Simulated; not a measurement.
Te$_{2}$Pt:
```yaml
crystal:
  lattice:
    - [4.04341, 0.00000, 0.00000]
    - [-2.02170, 3.50169, 0.00000]
    - [0.00000, 0.00000, 5.31991]
  atoms:
    - { symbol: Te, position: [0.33333, 0.66667, 0.25592] }
    - { symbol: Te, position: [0.66667, 0.33333, 0.74408] }
    - { symbol: Pt, position: [0.00000, 0.00000, 0.00000] }
```

Relaxed with r²SCAN+D4.

### Question
Map the valence electron density (e/Å³), cut off at 2 on the plane through (0.333, 0.667, 0.256) spanned by u = [0, 0, 1] and v = [1, -1, 0] in lattice vectors, from r²SCAN+D4 in a plane-wave PAW code.

### Answer
x is the fraction of u, y of v (the angle between them is 90°; rows are the nearest grid lines); atoms in the plane: Te at (0.00, 0.00), Te at (0.49, 0.33), Pt at (0.74, 0.67).
```
|@@@@*-..             .:+@@@@|
|@@@@=:.              .:-@@@@|
|@@@=:..              .:-=@@@|
|-::..              ....:::--|
|....             ..::::::::.|
|.              .:+@@@@%+-:..|
|              .:=@@@@@@@+:. |
|              .-@@@@@@@@@=. |
|              .-@@@@@@@@@=. |
|              .:+@@@@@@@*:. |
|              .:-*@@@@@#-.. |
|           ....::::--::..   |
|          ..:::::::....     |
|        .:-*@@@#=-:.        |
|       .:-*@@@@@@-:.        |
|       .:+@@@@@@@#:.        |
|       .:+@@@@@@@*:.        |
|       ..-+@@@@@*-:.        |
|        .:-=#%#+-:..        |
|....      ........      ....|
|:::..                 ...:::|
|@@@=:..              ..:=@@@|
|@@@@=:.              .:-@@@@|
|@@@@*-..             .:+@@@@|
```
Scale: ten equal steps from 0.019 (start of ' ') to 2.00 (end of '@'), in the order ' .:-=+*#%@'; x runs from 0.000 to 1.00, y from 0.000 (bottom) to 1.00 (top).

The density is the valence pseudo-density with augmentation charge, so density and ELF within about 1 Å of a nucleus are not all-electron values.

Space group P-3m1. Symmetry was held in the r²SCAN+D4 relaxation; of distortions, only those at the zone centre were tested. The run is not spin-polarised. Spin–orbit coupling is left out wherever it is not named.

Potentials: the later of the program's two PAW sets.
